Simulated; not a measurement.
# Straining CsI

Computed with DFT PBEsol, scalar-relativistic, plane waves, PAW. Settings: 420 eV cutoff, 4×4×4 k-mesh, Gaussian smearing of 0.02 eV, no spin polarisation.

Reference structure (relaxed):

```yaml
crystal:
  lattice:
    - [3.81880, 3.81880, 0.00000]
    - [-3.81880, 3.81880, 0.00000]
    - [0.00000, 0.00000, 7.63759]
  atoms:
    - { symbol: Cs, position: [0.00000, 0.00000, 0.00000] }
    - { symbol: Cs, position: [0.50000, 0.50000, 0.50000] }
    - { symbol: I, position: [0.50000, 0.50000, 0.00000] }
    - { symbol: I, position: [0.00000, 0.00000, 0.50000] }
```

Deformation: biaxial strain in the a-b plane, with the length and tilt of c and the atoms relaxed, all within the symmetry that the strain leaves. Energies are extrapolated to zero smearing. Gaps are Kohn–Sham gaps over the whole zone.

Spin-orbit coupling is left out, which matters for the bands and energies of heavy elements.

| strain (%) | ΔE (meV/atom) | a (Å) | b (Å) | c (Å) | gap (eV) |
| --- | --- | --- | --- | --- | --- |
| -3.0 | 10.0 | 5.239 | 5.239 | 7.683 | 3.99 |
| -2.0 | 4.2 | 5.293 | 5.293 | 7.670 | 3.96 |
| -1.0 | 1.0 | 5.347 | 5.347 | 7.655 | 3.94 |
| +0.0 | 0.0 | 5.401 | 5.401 | 7.638 | 3.91 |
| +1.0 | 0.9 | 5.455 | 5.455 | 7.623 | 3.86 |
| +2.0 | 3.3 | 5.509 | 5.509 | 7.605 | 3.82 |
| +3.0 | 7.2 | 5.563 | 5.563 | 7.587 | 3.77 |

What stiffness (1/V) d²E/dε² at zero strain does a cubic fit over all points give?

A cubic fit gives (1/V) d²E/dε² = 55 GPa at zero strain (twice the biaxial modulus).

How does the free axis c answer a small strain?

Between the innermost points its strain is -0.21 times the applied one.

How fast does the gap move with strain on either side?

-27 meV per percent on the compressed side and -47 meV per percent on the stretched side.

This rock-salt form isn't the usual stable structure of the compound.

Timing: 14 of the runs behind this (inputs of 4 atoms) took 5.9 to 26 s of wall time each (median 25 s), on one thread (processor not recorded). Among them: PBEsol single point, 5.9 s; PBEsol cell relaxation (6 runs), 23 to 26 s each. Each time covers all that its run computed. The program was a development build.
